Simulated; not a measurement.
This cell of ZrSi2 (C49 type, space group Cmcm) is off equilibrium:

```yaml
crystal:
  lattice:
    - [1.84434, -7.42919, 0.00000]
    - [1.84434, 7.42919, 0.00000]
    - [0.00000, 0.00000, 3.66679]
  atoms:
    - { symbol: Si, position: [0.94827, 0.05173, 0.75000] }
    - { symbol: Si, position: [0.05173, 0.94827, 0.25000] }
    - { symbol: Si, position: [0.24981, 0.75019, 0.75000] }
    - { symbol: Si, position: [0.77839, 0.27800, 0.25000] }
    - { symbol: Zr, position: [0.60584, 0.39416, 0.75000] }
    - { symbol: Zr, position: [0.39416, 0.60584, 0.25000] }
```

These are r2SCAN (plane waves to 500 eV, PAW, scalar-relativistic) values and carry that method's errors. k mesh 11×11×10 (Γ-centred), Fermi-Dirac smearing 0.05 eV. Energies are smeared free energies. Stress and pressure are positive under compression. With partly filled bands, energies and forces of such displacements shift with the k mesh and the smearing. Relaxed ZrSi2 has the space group of a phase filed in the COD or a table of measured cells, and wasn't matched to it further. ZrSi2 is run without spin polarisation. ZrSi2 was relaxed with its symmetry unable to fall.

Question: Predict the force on every atom, in eV/Å.

Answer: 
```json
[
 {"atom": "Si1", "Fx": "0.030", "Fy": "-0.002", "Fz": "0.000"},
 {"atom": "Si2", "Fx": "-0.011", "Fy": "0.010", "Fz": "0.000"},
 {"atom": "Si3", "Fx": "0.199", "Fy": "0.020", "Fz": "0.000"},
 {"atom": "Si4", "Fx": "-0.515", "Fy": "0.026", "Fz": "0.000"},
 {"atom": "Zr5", "Fx": "0.121", "Fy": "-0.021", "Fz": "0.000"},
 {"atom": "Zr6", "Fx": "0.176", "Fy": "-0.033", "Fz": "0.000"}
]
```

Question: In it atom 4 sits (0.104, 0.000, 0.000) Å away from its relaxed site. What is its energy relative to the relaxed cell?

Answer: 27 meV/cell.

(For displaced atoms, the force is minus the slope of the energy, and its curvature is a force constant, which sets phonon frequencies.)
